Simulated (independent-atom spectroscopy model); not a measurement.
Simulated for a thin foil from relativistic binary-encounter-Bethe cross sections with tabulated yields, Coster-Kronig feeding and branching; no absorption or detector response. Only a fixed set of main lines is modelled (Kα, Kβ; from Sc Lℓ, Lη, Lα, Lβ1-4,6,15, Lγ1-3; from Gd Mα and Mβ, which are rough), and Siegbahn partners within 80 eV are merged at their weighted mean. Lines under 0.5 % are left out. Conditions: 80 keV beam, spectrum up to 40 keV.

Question: Every element of the compound shows at least one peak. Which elements are present, and in what ratio?

```csv
energy (keV),relative intensity
0.677,51.1
1.405,100.0
1.449,34.2
2.307,77.0
2.464,4.8
6.151,3.0
6.944,68.7
7.058,0.79
7.745,5.6
7.811,29.5
7.909,0.70
7.939,7.6
8.189,11.7
9.088,5.2
9.412,3.2
```

In this model the signal per atom, relative to the largest, is 0.511 for the peak at 0.677, 1.00 for the peak at 1.405, 0.770 for the peak at 2.307.

Answer: ErSF. Assignments: 0.677 F Kα1,2, 1.405 Er Mα1,2, 1.449 Er Mβ, 2.307 S Kα1,2, 2.464 S Kβ1,3, 6.151 Er Lℓ, 6.944 Er Lα1,2, 7.058 Er Lη, 7.745 Er Lβ4, 7.811 Er Lβ1, 7.909 Er Lβ6, 7.939 Er Lβ3, 8.189 Er Lβ2,15, 9.088 Er Lγ1, 9.412 Er Lγ2,3. Intensity over signal per atom gives F 51.1/0.511 ≈ 100, Er 100.0/1.00 ≈ 100, S 77.0/0.770 ≈ 100, in the ratio 1 : 1 : 1.
